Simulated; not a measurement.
BiF3-type PaPd3

The computed numbers are results of PBEsol, scalar-relativistic (collinear spin) in a plane-wave PAW code at 420 eV, 8×8×8 k-mesh, Gaussian smearing of 0.05 eV. The datasets are the program's generated set soft_2.

```
CELL_PARAMETERS angstrom
0.00000 3.28083 3.28083
3.28083 0.00000 3.28083
3.28083 3.28083 0.00000
ATOMIC_POSITIONS crystal
Pa 0.00000 0.00000 0.00000
Pd 0.50000 0.50000 0.50000
Pd 0.25000 0.25000 0.25000
Pd 0.75000 0.75000 0.75000
```

This is a trial structure made by placing the elements on a prototype's sites, so it needn't be the stable form.

Magnetic state: non-magnetic, site spin moments none.

The cell is relaxed to zero pressure at this level.

Path: Γ–X–U | K–Γ–L–W–X, with Γ = (0.000, 0.000, 0.000), X = (0.500, 0.000, 0.500), U = (0.625, 0.250, 0.625), K = (0.375, 0.375, 0.750), L = (0.500, 0.500, 0.500), W = (0.500, 0.250, 0.750) in reciprocal vectors of the calculation's cell.

**Question.** Is it a metal or an insulator, and if it has a gap, where are the band edges on this path?

**Answer.** A metal: bands cross the Fermi level.

Bands as a text map, energy in eV from the Fermi level (dashes), each leg drawn with the same width, + spin up, o spin down, # both:
```
  5.57 |       ####  ######         #       #        ###
  5.14 |            #                        #          
  4.71 |###   #    #    #     ###             #         
  4.29 | # ##  #########    ##   #   #       ###########
  3.86 |     ####  ###### ## #    ##  ######## ##### ###
  3.43 |  #              #  #       ## ##### #####      
  3.00 |   #              #                 #     ####  
  2.57 |       ##########  #                          ##
  2.14 |    # #   ##      # #                        #  
  1.71 |######      #### #   ########              ##   
  1.29 |  ## #################   #######################
  0.86 |################################################
  0.43 |###  ################################         ##
  0.00 |######---####-------#########------###########--
 -0.43 |      #  ############     #              #####  
 -0.86 |       ##       ####       ##############     ##
 -1.29 |      ##########                     ###########
 -1.71 | #####          # #         ################    
 -2.14 |################################################
 -2.57 |  # #      ##########     ##       ####### ##   
 -3.00 | #   ## ###########  ## ######    ### ######### 
 -3.43 |################################################
 -3.86 |################################################
 -4.29 |  ##### ##############   #####################  
 -4.71 |   # ################      #####################
 -5.14 |   ###          #####      ###   #########      
 -5.57 |########################### #        ###########
 -6.00 |   #                       #                    
        Γ      X      UK       Γ       L       W       X
```

The calculation's cell holds 67 valence electrons, an odd number. Without magnetic order each band takes two, so one stays part-filled and the crystal must be a metal. (Only strong correlation, outside this picture, could make a Mott insulator of it.)

Scalar-relativistic only: spin–orbit splittings of the heavy atoms' levels are missing. The starting moments died out; a magnetic state reached from other starts isn't excluded.

The run behind this (4 atoms in its input, 2 SCF iterations) took 25 s (wall time) on 4 threads (processor not recorded). The program was a development build.
